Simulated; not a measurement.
Ge:
```cif
data_Ge4
_chemical_formula_sum 'Ge4'
_space_group_name_H-M_alt 'P 1'
_space_group_IT_number 1
_cell_length_a 3.99763
_cell_length_b 3.99763
_cell_length_c 6.59406
_cell_angle_alpha 90.000
_cell_angle_beta 90.000
_cell_angle_gamma 120.000
loop_
_space_group_symop_operation_xyz
  'x, y, z'
loop_
_atom_site_label
_atom_site_type_symbol
_atom_site_fract_x
_atom_site_fract_y
_atom_site_fract_z
_atom_site_occupancy
Ge1 Ge 0.66667 0.33333 0.06285 1
Ge2 Ge 0.33333 0.66667 0.93715 1
Ge3 Ge 0.33333 0.66667 0.56285 1
Ge4 Ge 0.66667 0.33333 0.43715 1
```

Relaxed with PBEsol.

Question: Decompose the optical modes at the zone centre into irreducible representations, and say which are infrared and Raman allowed.

Answer: Point group 6/mmm: Γ_opt = A1g + B1g + B2u + E1g + E2g + E2u. Infrared: none. Raman: A1g, E1g, E2g.

Question: Assign frequencies (DFPT, the unnamed program at the PBEsol level (PAW)).

Answer: E2u 51, B1g 210, B2u 234, E2g 272, A1g 284, E1g 285 cm⁻¹.

Subscripts of B labels follow the axes of the standard setting.

Space group P6_3/mmc. The first step of the workflow began from a Materials Project structure, measured or hypothetical; the Crystallography Open Database copy checked does not list it. It is not the phase usual at ambient conditions (space group No. 227). The cell was relaxed with PBEsol under the symmetry of its start; of distortions, only those at the zone centre were tested. As this level gives no gap, phonon frequencies hold no LO–TO term and depend on the k-mesh and smearing (Fermi–Dirac, 0.1 eV here).

Potentials: the earlier of the program's two PAW sets. The files were generated under PBE; for other functionals the program regenerates the frozen cores, and for LDA and PBEsol the local potential too.
